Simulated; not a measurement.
The start is a relaxed TaC cell with every coordinate shifted by Gaussian noise of σ = 0.3 Å. The cell and all atomic positions are relaxed at zero pressure with PBEsol (plane waves to 420 eV, PAW, scalar-relativistic). The first steps use a coarse 9×9×9 k-mesh.

Input geometry:
```
CELL_PARAMETERS angstrom
      0.00000     2.22001     2.22001
      2.22001     0.00000     2.22001
      2.22001     2.22001     0.00000
ATOMIC_POSITIONS crystal
  C  0.95988 0.89124 0.02231
  Ta 0.47669 0.54723 0.40168
```

* **Energy released**: 0.68 eV/atom
* **Shortest distances (start → end)**: The closest pairs of elements (up to four, under 3.6 Å), start → end: C–Ta 1.85 → 2.22 Å; C–C 3.14 → 3.14 Å; Ta–Ta 3.14 → 3.14 Å
* **Band gap at the end**: zero (metallic)
* **Optimiser moves**: 7

The end point of the relaxation:

```cif
data_C4Ta4
_chemical_formula_sum 'C4 Ta4'
_space_group_name_H-M_alt 'Fm-3m'
_space_group_IT_number 225
_space_group_name_Hall '-F 4 2 3'
_cell_length_a 4.44002
_cell_length_b 4.44002
_cell_length_c 4.44002
_cell_angle_alpha 90.000
_cell_angle_beta 90.000
_cell_angle_gamma 90.000
loop_
_atom_site_label
_atom_site_type_symbol
_atom_site_symmetry_multiplicity
_atom_site_Wyckoff_symbol
_atom_site_fract_x
_atom_site_fract_y
_atom_site_fract_z
_atom_site_occupancy
C1 C 4 b 0.50000 0.50000 0.50000 1
Ta1 Ta 4 a 0.00000 0.00000 0.00000 1
```
(The calculation used a cell of 2 atoms; values per cell refer to that cell.)

Final values are on a 18×18×18 k-mesh of the relaxed cell. No spin polarisation in the result. The relaxed primitive cell holds an odd number of electrons. A magnetic state may lie lower.
